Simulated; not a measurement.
Input:

Input:
```yaml
crystal:
  lattice:
    - [4.5163245, 0.0, 0.0]
    - [0.0, 4.5163245, 0.0]
    - [0.0, 0.0, 3.0129806744]
  atoms:
    - { symbol: Mg, position: [0.5, 0.5, 0.5] }
    - { symbol: Mg, position: [0.0, 0.0, 0.0] }
    - { symbol: H, position: [0.6956534235, 0.6956534235, 0.0] }
    - { symbol: H, position: [0.3043465765, 0.3043465765, 0.0] }
    - { symbol: H, position: [0.8043465765, 0.1956534235, 0.5] }
    - { symbol: H, position: [0.1956534235, 0.8043465765, 0.5] }
kpoints:
  mp_grid: { grid: [6, 6, 9] }
  band_path:
    path:
      - [[0.0, 0.0, 0.0], [0.0, 0.5, 0.0], [0.5, 0.5, 0.0], [0.0, 0.0, 0.0], [0.0, 0.0, 0.5], [0.0, 0.5, 0.5], [0.5, 0.5, 0.5], [0.0, 0.0, 0.5]]  # Γ-X-M-Γ-Z-R-A-Z
      - [[0.0, 0.5, 0.0], [0.0, 0.5, 0.5]]  # X-R
      - [[0.5, 0.5, 0.0], [0.5, 0.5, 0.5]]  # M-A
      - [VBM, CBM]
    npoints: 12
basis: { xc_grid: 2 }
hamiltonian:
  xc: pbe
  pseudopotentials: { kind: paw }
scf:
  n_extra_bands: 12
  convergence: { dr2_threshold: 0.0000000001 }
  occupations: { method: fixed }
checkpoint: { write: static.run }
output:
  forces: true
  stress: true
  eigenvalues: true
  cutoff_correction: 700 eV
  dos:
    e_range: [-15.0, 12.0]
    de: 0.05
    nscf_kmesh: { grid: [9, 9, 14] }
    projected: { site_lists: { cell: [H, Mg] } }
```

Output (shortened):

```
Pseudopotential: Mg, paw, valence charge 10
Pseudopotential: H, paw, valence charge 1
Functional definition: PBE
Crystal: 6 atoms, lattice volume = 61.456 Å³
Basis set: ecut = 420 eV, 1187 PW (Γ), exchange–correlation on 64×64×48 points (8 copies of the dense FFT grid, shifted against one another)
Bands: 24, of which v1, the nominal top of the filled ones, is band 12 counted from 1 (11 counted from 0)
Symmetry: 16 space group operations
Space group: P42/mnm (ITA 136), of the structure as read, at distance tolerance 3.9e-5 Å
k-points: 50 of 324
SCF iter   1: F=—  HF=-3912.186415 eV  |F-HF|=—  |Δ(HF+E_count)|=         —  Δρ=4.52e-4  dr2=6.22e-5  ethr=1.77e-3  ⟨swp⟩=4.9  Hψ=4691  notcnv=0  defer=464
preconditioner: auto → none
SCF iter   2: F=—  HF=-3912.185751 eV  |F-HF|=—  |Δ(HF+E_count)|=   6.64e-4  Δρ=2.36e-4  dr2=1.26e-5  ethr=2.59e-7  ⟨swp⟩=2.8  Hψ=2362  notcnv=0  defer=499
SCF iter   3: F=—  HF=-3912.185789 eV  |F-HF|=—  |Δ(HF+E_count)|=   3.85e-5  Δρ=1.04e-4  dr2=2.26e-6  ethr=5.25e-8  ⟨swp⟩=2.0  Hψ=1394  notcnv=0  defer=402
SCF iter   4: F=—  HF=-3912.185807 eV  |F-HF|=—  |Δ(HF+E_count)|=   1.77e-5  Δρ=1.65e-5  dr2=7.16e-8  ethr=9.41e-9  ⟨swp⟩=2.0  Hψ=1400  notcnv=0  defer=325
SCF iter   5: F=—  HF=-3912.185807 eV  |F-HF|=—  |Δ(HF+E_count)|=   1.87e-7  Δρ=3.26e-6  dr2=3.01e-9  ethr=2.98e-10  ⟨swp⟩=2.0  Hψ=1500  notcnv=0  defer=325
SCF iter   6: F=—  HF=-3912.185807 eV  |F-HF|=—  |Δ(HF+E_count)|=   2.39e-9  Δρ=7.93e-7  dr2=2.04e-10  ethr=1.26e-11  ⟨swp⟩=2.0  Hψ=1500  notcnv=0  defer=325
SCF iter   7: F=-3912.185807 eV  HF=-3912.185807 eV  |F-HF|=7.73e-12  |Δ(HF+E_count)|=  1.29e-10  Δρ=1.32e-7  dr2=5.90e-12  ethr=1.00e-12  ⟨swp⟩=9.0  Hψ=5762  notcnv=0
SCF 1 converged in 7 iterations: F = -3912.185807 eV  dr2 = 5.90e-12
NSCF: frozen V_eff on 40 k-points
NSCF: frozen V_eff on 40 k-points
NSCF: frozen V_eff on 40 k-points
NSCF: frozen V_eff on 40 k-points
NSCF: frozen V_eff on 26 k-points
NSCF: frozen V_eff on 5 k-points
NSCF: frozen V_eff on 28 k-points
NSCF: frozen V_eff on 28 k-points
NSCF: frozen V_eff on 12 k-points
NSCF: frozen V_eff on 37 k-points
NSCF: frozen V_eff on 16 k-points
NSCF: frozen V_eff on 28 k-points
NSCF: frozen V_eff on 5 k-points
NSCF: frozen V_eff on 17 k-points
NSCF: frozen V_eff on 124 k-points
NSCF: frozen V_eff on 120 k-points
SCF converged after 7 iterations
Free energy (F): -3912.185807 eV
Harris-Foulkes:  -3912.185807 eV  (|F-HF|=7.73e-12)
Internal energy: -3912.185807 eV  (E = F + TS)
E sigma→0 (E₀):  -3912.185807 eV
Estimated correction to a cutoff of 700 eV: -0.007052 eV
Fermi energy:    1.803983 eV
--- Per-component energies (eV) ---
  E_band       = -752.536089
  E_kinetic    = 207.875010
  E_local      = -3452.447385  (includes V_loc(G=0)·N_el)
  E_nonlocal   = 195.978313
  E_hartree    = 1238.459943
  E_xc         = -95.046544
  E_vxc        = -122.667091  (∫ρ·V_xc dr)
  E_paw        = -586.654216  (= ΣΔE_a)
  E_vpaw       = -58.189462  (= ΣTr[D̂ρ^β])
  E_aug_tail   = -0.005275  (compensation charges beyond the density's cutoff)
  E_ewald      = -1420.345652
  E_smearing   =  0.000000  (= −TS)
  E_closure    = 0.000000  (closes the sum)
  Σ components = -3912.185807   (vs F -3912.185807, Δ=0.00e0)
  [band-id]    e_kinetic+e_local+e_nonlocal+2·e_hartree+e_vxc+e_vpaw+e_augmentation_tail = -752.536004   (vs E_band -752.536089, Δ=8.43e-5)
--- Forces (eV/Å), atoms counted from 1 ---
  atom   1  Mg     0.00000000     0.00000000     0.00000000
  atom   2  Mg     0.00000000     0.00000000     0.00000000
  atom   3  H     -0.00172800    -0.00172800     0.00000000
  atom   4  H      0.00172800     0.00172800     0.00000000
  atom   5  H      0.00172800    -0.00172800     0.00000000
  atom   6  H     -0.00172800     0.00172800     0.00000000
  max |Σ_I F_I| component: 2.17e-19 eV/Å
--- Stress (GPa, compression-positive) ---
        0.018769       0.000000       0.000000
        0.000000       0.018769       0.000000
        0.000000       0.000000       0.004818
  P = ⅓ Tr σ = 0.0141 GPa (0.141 kbar)
--- Band table (eV; the first three rows and the last of 50) ---
  k-point 0: bands = ["-71.7823", "-71.7814", "-38.5499", "-38.5499", "-38.5303", "-38.5303", "-38.5114", "-38.5089", "-4.6119", "0.3601", "0.3601", "1.3673", "6.5425", "6.8189", "10.9530", "10.9530", "12.7763", "13.1089", "14.0307", "16.8637", "16.8637", …
  k-point 1: bands = ["-71.7820", "-71.7812", "-38.5493", "-38.5493", "-38.5301", "-38.5301", "-38.5153", "-38.5130", "-4.4262", "0.4828", "0.4828", "1.3728", "6.7461", "6.8970", "10.9262", "11.0631", "11.0631", "12.6162", "14.6138", "14.6138", "16.8297", …
  k-point 2: bands = ["-71.7812", "-71.7806", "-38.5479", "-38.5479", "-38.5295", "-38.5295", "-38.5252", "-38.5233", "-3.8768", "0.8255", "0.8255", "1.2410", "6.9535", "7.3567", "9.4768", "11.0344", "11.0344", "11.8407", "12.7014", "12.7014", "15.4662", …
  k-point 49: bands = ["-71.7796", "-71.7796", "-38.5452", "-38.5452", "-38.5430", "-38.5430", "-38.5286", "-38.5286", "-0.1500", "-0.1500", "0.7841", "0.7841", "5.8325", "5.8325", "6.1683", "6.1683", "14.7088", "14.7088", "15.8507", "15.8507", "18.0385", …
```

Cost: roughly 30 core-seconds on shared cores.

Space group P4_2/mnm (rutile). Symmetry was held in the PBE relaxation.

Potentials: the later of the program's two PAW sets.

The program is a plane-wave DFT code.
